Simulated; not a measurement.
# Property card for TiNi

TiNi:
```
TiNi
1.0
    1.45226    -4.68631     0.00000
    1.45226     4.68631     0.00000
    0.00000     0.00000     3.97487
Ti Ni
2 2
Direct
  0.85778   0.14222   0.75000
  0.14222   0.85778   0.25000
  0.58530   0.41470   0.75000
  0.41470   0.58530   0.25000
```

Space group Cmcm (No. 63); conventional cell a = 2.905 Å, b = 9.373 Å, c = 3.975 Å, α = β = γ = 90.00°.

Method: plane-wave PAW r²SCAN. Geometry: relaxed at this level of theory. Other levels are named where they apply.

### Cell and energy

```yaml
volume_per_atom: 13.53 Å³
density: 6.54 g/cm³
Formation energy from the elements (no fitted shifts): -39 kJ/mol-atom
```

### Electronic structure

```yaml
electronic_character: metallic (no gap)
Density of states at the Fermi level: 0.36 states/eV per atom (mean over ±0.08 eV)
```

### Magnetism

```yaml
magnetic_order: non-magnetic (starting moments vanished)
```

### Charges

```yaml
bader_charges: Ti +1.34, Ni -1.34 e
```

The start of the workflow was typed in or built on a structure type; neither database checked (COD, Materials Project) lists it. COD files the formula under space group No. 11, 147, so this cell is another polymorph or a model. Whether it is the stable phase at ambient conditions was not checked. Symmetry was held in the r²SCAN relaxation; whether a distortion lowers the energy is not shown. The workflow began spin-polarised and lost its moments. Axis ratios of metals converge slowly with the k-mesh, so a and c are less sure than the volume. The references are the lowest solids computed at this level, not always the standard phases.

Potentials: the earlier of the program's two PAW sets. The files were generated under PBE; for other functionals the program regenerates the frozen cores, and for LDA and PBEsol the local potential too.
